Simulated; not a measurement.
BeS (wurtzite, space group No. 186) under volume change, HSE06 (plane waves, PAW), shape and atoms relaxed at each volume.

```csv
V (Å³/atom),E − E(relaxed) (meV/atom),P (GPa)
13.023,41.4,11.10
13.452,17.5,6.85
13.882,4.2,3.18
14.311,0.0,0.00
14.740,3.8,-2.76
15.170,14.5,-5.15
15.599,31.1,-7.23
```

Task: What does a third-order Birch–Murnaghan fit give for V₀, B₀ and B′?

Result: V₀ = 14.31 Å³/atom, B₀ = 98.7 GPa, B′ = 3.7.

Space group P6_3mc (wurtzite). A made-up cell: these elements were put on the sites of a structure type; neither database checked (COD, Materials Project) lists it. COD files the formula under space group No. 216, so this cell is another polymorph or a model. Its standing as an ambient phase is unchecked. Symmetry was held in the HSE06 relaxation; whether a distortion lowers the energy is not shown.

Potentials: the later of the program's two PAW sets.
